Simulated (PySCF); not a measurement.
## Data sheet of C3H5FOSi (SMILES C#C[Si@H](O)CF)

```tsv
quantity	value	level	conditions
highest occupied level	-7.96 eV	B3LYP/def2-TZVP, PySCF	[1]
highest occupied level	-9.56 eV	CAM-B3LYP/def2-TZVP, PySCF	[2]
highest occupied level	-6.86 eV	PBE/def2-TZVP, PySCF	[1]
highest occupied level	-6.84 eV	PBE/def2-TZVP, PySCF	[2]
orbital gap	6.93 eV	B3LYP/def2-TZVP, PySCF	[1]
orbital gap	9.90 eV	CAM-B3LYP/def2-TZVP, PySCF	[2]
orbital gap	5.13 eV	PBE/def2-TZVP, PySCF	[1]
orbital gap	5.21 eV	PBE/def2-TZVP, PySCF	[2]
```

[1] gas phase, geometry PBE-D3(BJ)/def2-SVP. [2] gas phase, geometry PBE0-D3(BJ)/def2-SVP.

Levels differ between rows, so values are not all on one footing.
